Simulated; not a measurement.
Energy ranking of TiSiTe₃ structures

All numbers below come from DFT PBE, scalar-relativistic, plane waves, PAW. Settings: cutoff 420 eV, Γ-centred meshes spaced at most about 0.3 Å⁻¹, and about 0.25 Å⁻¹ or finer for metals (2π included), Gaussian smearing. Spin is collinear in cells that carry moments; the others ran without spin or lost their moments.

Formation energies are uncorrected and refer to the elements' standard structures at the same level.

These are static total energies at zero pressure. Only the structures computed here compete, so a lower one can exist. Spin–orbit coupling, which can matter for Te, is left out. The reference form of Te is held partly by dispersion forces, which this level lacks. Another magnetic order may lie lower.

Invented guesses were relaxed alike, and ends that match in structure, energy and magnetic state were merged. ΔE counts from the first row. Coordination counts Si or Te atoms around Ti (for each partner element, those within 1.25 times its shortest distance or 1.15 times the sum of covalent radii, where it is the nearest in units of that sum or under 1.3). The ends were matched against large subsets of the Crystallography Open Database and the Materials Project, so a missing match doesn't prove that a structure is unreported.

```csv
#,reached from,type and space group,atoms,Å³/atom,coordination,ΔE (meV/atom),gap on mesh (eV),moments,in databases
1,BaMnO3 type (P6_3/mmc),P6_3/mmc (No. 194),10,26.9,Ti 6,0,0.00,none,no match
2,random cell,Cmmm (No. 65),5,36.8,Ti 4,20,0.00,none,no match
3,GaFe3As type (P-6m2),P-6m2 (No. 187),5,28.4,Ti 3,78,0.00,"parallel, 0.5 μB",no match
4,TmBRh3 type (Pm-3m),Pm-3m (No. 221),5,29.9,Ti 6,189,0.00,none,no match
5,random cell,P-6m2 (No. 187),5,29.4,Ti 6,225,0.00,"parallel, 1.3 μB",no match
```

The lowest: Space group P6_3/mmc (No. 194), hexagonal, a = 7.605 Å, c = 5.364 Å. Around Ti lie 2 Ti at 2.68 Å and 6 Te at 2.78 Å; Si is surrounded by 6 Te at 3.32 Å and 6 Te at 3.81 Å; Te is surrounded by 2 Ti at 2.78 Å, 2 Si at 3.32 Å, 2 Te at 3.39 Å, 4 Te at 3.62 Å and 2 Si at 3.81 Å. Its energy over the elements is +0.16 eV/atom. It can't be a ground state, since the elements alone are lower. An observed structure of this formula, if there is one, may be missing.

```cif
data_structure
_symmetry_space_group_name_H-M 'P 1'
_symmetry_Int_Tables_number 1
_cell_length_a 7.6055
_cell_length_b 7.6055
_cell_length_c 5.3639
_cell_angle_alpha 90.000
_cell_angle_beta 90.000
_cell_angle_gamma 120.000
_cell_volume 268.69
loop_
_atom_site_label
_atom_site_type_symbol
_atom_site_fract_x
_atom_site_fract_y
_atom_site_fract_z
_atom_site_occupancy
Ti1 Ti 0.00000 0.00000 0.00000 1
Ti2 Ti 0.00000 0.00000 0.50000 1
Si1 Si 0.33333 0.66667 0.75000 1
Si2 Si 0.66667 0.33333 0.25000 1
Te1 Te 0.18474 0.36949 0.25000 1
Te2 Te 0.81526 0.18474 0.75000 1
Te3 Te 0.63051 0.81526 0.25000 1
Te4 Te 0.81526 0.63051 0.75000 1
Te5 Te 0.18474 0.81526 0.25000 1
Te6 Te 0.36949 0.18474 0.75000 1
```

The second: Space group Cmmm (No. 65), orthorhombic, a = 5.226 Å, b = 14.501 Å, c = 4.855 Å. Around Ti lie 2 Si at 2.43 Å and 2 Te at 2.61 Å; around Si lie 2 Ti at 2.43 Å and 2 Te at 2.47 Å; around Te on a site of symmetry mmm lie 2 Ti at 2.61 Å; Te on a site of symmetry m2m is surrounded by 1 Si at 2.47 Å. Counting Si or Te atoms around Ti, the first has Ti 6 and the second has Ti 4. Cells relaxed within their symmetry can be saddle points. Some structure types and database cells were kept out of the candidates from the start, so a known form may be missing.
